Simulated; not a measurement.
The relaxed structure here is a generated cell of Hf: the first start was made by a random draw of sites in a space group, and the end was not matched to a known phase here, so it may be hypothetical. Known forms of Hf include space group No. 194.

One stationary structure of Hf. Space group Immm (No. 71). The numbers are results of PBEsol (plane waves to 420 eV, PAW, scalar-relativistic), not measurements.

Space group Immm (No. 71); a = 3.002 Å, b = 5.093 Å, c = 8.623 Å, α = β = γ = 90.00°

| atom | site | symmetry | x | y | z |
|---|---|---|---|---|---|
| Hf | 2c | mmm | 0.0000 | 0.0000 | 0.5000 |
| Hf | 4j | mm2 | 0.5000 | 0.0000 | 0.1868 |
(The calculation used a cell of 3 atoms; values per cell refer to that cell.)

For Hf, the volume per atom is 21.97 Å³ and the band gap comes out as zero (metallic). The density of states at the Fermi level is about 1.1 states/eV/atom (0.05 eV Fermi–Dirac broadening, 18×18×18 k-mesh) and the shortest distances comes out as Hf–Hf 3.00 Å. The k-mesh comes out as 18×18×18.

Band energies at high-symmetry points (eV from the Fermi level; labels of this space group; no spin-orbit coupling), from −5 eV up to 3.7 eV:

```json
[
 {"point": "Γ", "energies": "-1.94 -1.84 -0.96 -0.67 -0.31 0.11 0.71 2.09 2.33 2.33 3.17"},
 {"point": "X", "energies": "-4.71 -4.20 -3.54 -1.74 -1.02 0.75 0.83 1.01 1.27 2.77 2.89"},
 {"point": "F2", "energies": "-3.12 -2.25 -2.04 -1.61 -0.90 -0.71 -0.27 0.82 1.78 2.33 2.69 3.52"},
 {"point": "Σ0", "energies": "-3.12 -2.25 -2.04 -1.61 -0.90 -0.71 -0.27 0.82 1.78 2.33 2.69 3.52"},
 {"point": "Y0", "energies": "-4.30 -4.20 -3.92 -1.30 -0.69 -0.08 0.25 0.79 1.34 2.24 3.05"},
 {"point": "U0", "energies": "-4.30 -4.20 -3.92 -1.30 -0.69 -0.08 0.25 0.79 1.34 2.24 3.05"},
 {"point": "R", "energies": "-3.29 -2.35 -2.00 -1.75 -0.90 -0.85 0.21 0.96 2.30 2.34 2.93 3.22"},
 {"point": "W", "energies": "-3.02 -2.61 -2.40 -1.76 -0.45 -0.01 0.23 0.68 1.51 3.02 3.57 3.63"}
]
```

No spin polarisation in the result.

The run could not lower the symmetry of its start; a shaken copy of this end point relaxes with PBEsol to P6/mmm (No. 191), 0.17 eV/atom lower.
